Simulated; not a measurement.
Here is the system:

MgS:
```
CELL_PARAMETERS angstrom
      0.00000     2.61489     2.61489
      2.61489     0.00000     2.61489
      2.61489     2.61489     0.00000
ATOMIC_POSITIONS crystal
  Mg 0.50000 0.50000 0.50000
  S  0.00000 0.00000 0.00000
```

This is the PBE-relaxed structure.

**Question.** All from plane-wave PAW PBE, unless another level is named. Estimate the electron effective mass.

**Answer.** 0.29, 0.29, 0.52 mₑ (principal values).

**Question.** Predict the hole effective mass, band 3 of 3 at the edge.

**Answer.** 0.25 along [100], 0.20 along [110], 0.19 along [111] (mₑ).

**Question.** Next, the HSE06 gap on the PBE cell?

**Answer.** 3.77 eV.

**Question.** And the weight of the conduction-edge state by species (Voronoi cells)?

**Answer.** Mg 69 %, S 31 %.

Space group Fm-3m (rock salt). The cell was relaxed with PBE under the symmetry of its start; phonons on a q-mesh show no instability. The volume moved by -28 % from the start of the relaxation.

Potentials: the later of the program's two PAW sets.
